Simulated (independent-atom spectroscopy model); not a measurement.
## Ion backscattering of Cs₃Re₃S₄I₄

Material: Cs₃Re₃S₄I₄, density 4.986 g/cm³ (from a DFT-relaxed cell). Simulated ion backscattering from a thin film (Rutherford cross sections with L'Ecuyer screening, mean atomic weights, no energy loss or resonances); ideal resolution, and atoms about as light as the ion give no peak.

Conditions: 3 MeV ⁷Li ions, scattering angle 120°.

```csv
energy (keV),assignment,relative intensity,kinematic factor,cross section (b/sr)
1537,S,5.8,0.5124,0.557
2541,I,66.9,0.8470,6.38
2560,Cs,54.0,0.8534,6.87
2679,Re,100.0,0.8931,12.7
```
